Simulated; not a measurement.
The cell below belongs to a search over invented structures; it isn't taken from experiment.

Input and command of a plane-wave DFT calculation:

```yaml
crystal:
  lattice:
    - [4.6226382, 0.0, 0.0]
    - [0.0, 4.6226382, 0.0]
    - [0.0, 0.0, 6.23856861]
  atoms:
    - { symbol: Hf, position: [0.0, 0.0, 0.71524155] }
    - { symbol: Te, position: [0.5, 0.0, 0.85365659] }
    - { symbol: Te, position: [0.0, 0.5, 0.85365659] }
    - { symbol: Te, position: [0.0, 0.0, 0.23406434] }
basis:
  ecutwfc: 420
kpoints:
  mp_grid: { grid: [4, 4, 4] }
hamiltonian:
  xc: pbe
scf:
  occupations: { method: gaussian, width: 0.1 }
  lower_state_search: "off"
output:
  forces: true
  stress: true
  eigenvalues: true
relax:
  adjacent_minimum: "off"
  f_tol: 0.04
  max_steps: 70
  cell: { stress_tol: 0.4 }
```

```bash
dft run input.yaml --threads 1 --pin off --max-ram 2560MiB --backend cpu --events-out ev --progress --plain --runs-dir out
```

Processor: Intel(R) Xeon(R) 6975P-C (Granite Rapids), 1 thread, on a host shared with other jobs.

**Question.** How long does it run, and how much memory does it take?

**Answer.** About 100 s, peak memory 0.51 GiB. It solves 45 bands at 18 k points (after reduction by symmetry) with about 3735 plane waves (on the last cell), in 112 SCF iterations over 16 ionic steps.
